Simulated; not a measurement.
Relaxed-ion elastic tensor of Ti in space group P6/mmm (No. 191; Ti on 1a, Ti on 2d) in GPa (Voigt order), PBE in a plane-wave PAW code; density 4.64 g/cm³, 17.15 Å³ per atom.

|  | 1 | 2 | 3 | 4 | 5 | 6 |
|---|---|---|---|---|---|---|
| 1 | 194 | 83.3 | 52.1 | 0.0 | 0.0 | 0.0 |
| 2 | 83.3 | 194 | 52.1 | 0.0 | 0.0 | 0.0 |
| 3 | 52.1 | 52.1 | 243 | 0.0 | 0.0 | 0.0 |
| 4 | 0.0 | 0.0 | 0.0 | 52.2 | 0.0 | 0.0 |
| 5 | 0.0 | 0.0 | 0.0 | 0.0 | 52.2 | 0.0 |
| 6 | 0.0 | 0.0 | 0.0 | 0.0 | 0.0 | 55.3 |

Question: Is the crystal mechanically stable?

Answer: Yes: the smallest eigenvalue of C is 52.2 GPa.

Question: Work out the Voigt, Reuss and Hill averages.

Answer: K_V = 112, K_R = 112, K_H = 112; G_V = 61.5, G_R = 58.6, G_H = 60.0 GPa.

Question: Give Young's modulus, Poisson's ratio, Pugh's ratio and the universal anisotropy index.

Answer: E = 9KG/(3K + G) = 153 GPa; ν = 0.27; K/G = 1.86 (ductile by the Pugh limit of 1.75); A_U = 5G_V/G_R + K_V/K_R − 6 = 0.25.

Question: Estimate the sound speeds and the Debye temperature.

Answer: v_l = √((K + 4G/3)/ρ) = 6430 m/s, v_t = √(G/ρ) = 3600 m/s, mean 4010 m/s; Θ = (h/k)(3n/4πV)^(1/3) v_m = 462 K.

Question: Solve the Christoffel equation for the three sound speeds along x, y, z.

Answer: Eigenvalues of C_ijkl n_j n_l equal ρv². In km/s, slowest first: x 3.36, 3.45, 6.47; y 3.36, 3.45, 6.47; z 3.36, 3.36, 7.23.

Question: How much does each axis shrink under pressure?

Answer: Linear compressibilities β_i = Σ_j S_ij (j = 1 to 3): x 3.1, y 3.1, z 2.8 per TPa.

This is a known high-pressure phase of the composition, computed here at zero pressure and temperature. Symmetry was held in the PBE relaxation; its stability against distortions is not shown here. The run is not spin-polarised. As this level gives no gap, shear constants depend on the k-mesh and smearing (Fermi–Dirac, 0.1 eV here).

Potentials: the later of the program's two PAW sets.
